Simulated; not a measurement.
**Property card for HfN**

HfN (anti-NiAs type, P6_3/mmc), a = b = 3.144 Å, c = 5.426 Å, α = β = 90.00°, γ = 120.00°.

Space group P6_3/mmc (No. 194), anti-NiAs type (Hf on the As sites, N on the Ni sites); conventional cell a = b = 3.1439 Å, c = 5.4256 Å, α = β = 90.00°, γ = 120.00°.

Method: r²SCAN (plane waves, PAW). Structure relaxed to zero pressure with the same functional. Other levels are named where they apply.

Cell and energy:

```yaml
volume_per_atom: 11.61 Å³
density: 13.76 g/cm³
Formation energy from the elements (no fitted shifts): -1859 meV/atom
```

Electronic structure:

```yaml
electronic_character: metallic (no gap)
Density of states at the Fermi level: 0.23 states/eV per atom (mean over ±0.08 eV)
Gap with spin–orbit coupling: none (metallic)
```

Mechanics:

```yaml
Bulk modulus (Birch–Murnaghan fit): 277 GPa
Pressure derivative B′: 4.1
```

Charges:

```yaml
bader_charges: Hf +1.93, N -1.93 e
```

The first step of the workflow began from a Materials Project structure, measured or hypothetical; the Crystallography Open Database copy checked does not list it. It is not the phase usual at ambient conditions (space group No. 225). The cell was relaxed with r²SCAN under the symmetry of its start; its stability against distortions is not shown here. The run is not spin-polarised. The references are the lowest solids computed at this level, not always the standard phases (solids in place of the gases). Spin–orbit coupling is left out wherever it is not named.

Potentials: the later of the program's two PAW sets.
